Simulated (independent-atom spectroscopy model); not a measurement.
Microprobe k-ratios of VPt₂

Material: VPt₂, density 16.967 g/cm³ (from a cell in the Crystallography Open Database). k-ratios are calculated against notional pure-element standards by Monte Carlo with 8000 tracks; absorption is included, secondary fluorescence is not, and H to Be give no line.

Beam 15 keV at normal incidence, take-off angle 40°.

```csv
line,mass share (%),k-ratio,k / mass fraction,escaping fraction,mean depth (nm)
V Kα,11.5,0.128,1.11,0.87,91
Pt Mα,88.5,0.861,0.97,0.76,110
```

Run: 0.58 s of CPU time on 1 thread of Intel(R) Xeon(R) Processor @ 2.60GHz (shared host), peak memory 0.87 GiB. The time includes the standards where they had not yet been cached.
